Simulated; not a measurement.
Input, command and steps of a relaxation.

```yaml
crystal:
  lattice:
    - [-1.4890426005, 2.6215142866, 5.6740003471]
    - [1.4890426005, -2.6215142866, 5.6740003471]
    - [1.4890426005, 2.6215142866, -5.6740003471]
  atoms:
    - { symbol: Ag, position: [0.2937077996, 0.2937077996, 0.0] }
    - { symbol: Ag, position: [0.7062922004, 0.7062922004, 1.0] }
    - { symbol: Pd, position: [1.0, 1.0, 0.0] }
    - { symbol: O, position: [0.8781447041, 0.3781447041, 0.5] }
    - { symbol: O, position: [0.1218552959, 0.6218552959, 0.5] }
    - { symbol: Mg, position: [0.5, 0.0, 0.5] }
basis:
  ecutwfc: 420
kpoints:
  mp_grid: { grid: [12, 12, 12] }
hamiltonian:
  xc: pbe
  dispersion: d3bj
scf:
  occupations: { method: gaussian, width: 0.1 }
output:
  forces: true
  stress: true
  eigenvalues: true
relax:
  adjacent_minimum: "off"
  f_tol: 0.025
  max_steps: 70
  cell: { stress_tol: 0.12 }
```

```bash
dft run input.yaml --threads 2 --pin off --max-ram 5120MiB --backend cpu --events-out ev --progress --plain --runs-dir out
```

Method: DFT PBE+D3(BJ), scalar-relativistic, plane waves, PAW.

Of 3 frames 3 are shown, positions in Å and forces in eV/Å; the SCF threshold varies from step to step. Steps run on the plane waves of an earlier cell, with a Pulay correction in the pressure. The basis is chosen afresh for the last frame, the zero of the energies, and can be on the way; energy and pressure step there, also at an unchanged geometry.

```xyz
6
Lattice="-1.4890 2.6215 5.6740 1.4890 -2.6215 5.6740 1.4890 2.6215 -5.6740" Properties=species:S:1:pos:R:3:forces:R:3 pbc="T T T" step=1 free_energy_over_end_meV_per_atom=0.04 pressure_GPa=0.03
Ag    0.0000    0.0000    3.3330    0.0000    0.0000   -0.0110
Ag    1.4890    2.6215    2.3410    0.0000    0.0000    0.0110
Pd    0.0000    0.0000   11.3480    0.0000    0.0000    0.0000
O     0.0000    2.6215    4.2912    0.0000    0.0000   -0.0150
O     1.4890    0.0000    1.3828    0.0000    0.0000    0.0150
Mg    0.0000    2.6215    0.0000    0.0000    0.0000    0.0000
6
Lattice="-1.4878 2.6255 5.6753 1.4878 -2.6255 5.6753 1.4878 2.6255 -5.6753" Properties=species:S:1:pos:R:3:forces:R:3 pbc="T T T" step=2 free_energy_over_end_meV_per_atom=0.03 pressure_GPa=-0.02
Ag    0.0000    0.0000    3.3328    0.0000    0.0000   -0.0060
Ag    1.4878    2.6255    2.3425    0.0000    0.0000    0.0060
Pd    0.0000    0.0000   11.3505    0.0000    0.0000    0.0000
O     0.0000    2.6255    4.2910    0.0000    0.0000   -0.0060
O     1.4878    0.0000    1.3842    0.0000    0.0000    0.0060
Mg    0.0000    2.6255    0.0000    0.0000    0.0000    0.0000
6
Lattice="-1.4878 2.6255 5.6753 1.4878 -2.6255 5.6753 1.4878 2.6255 -5.6753" Properties=species:S:1:pos:R:3:forces:R:3 pbc="T T T" step=3 free_energy_over_end_meV_per_atom=0.00 pressure_GPa=-0.02
Ag    0.0000    0.0000    3.3328    0.0000    0.0000   -0.0060
Ag    1.4878    2.6255    2.3425    0.0000    0.0000    0.0060
Pd    0.0000    0.0000   11.3505    0.0000    0.0000    0.0000
O     0.0000    2.6255    4.2910    0.0000    0.0000   -0.0060
O     1.4878    0.0000    1.3842    0.0000    0.0000    0.0060
Mg    0.0000    2.6255    0.0000    0.0000    0.0000    0.0000
```

Time: 86 s on 2 threads of Arm Neoverse V1, on a shared host, peak memory 0.99 GiB.

Spin polarisation was left out, and a magnetic state may lie lower.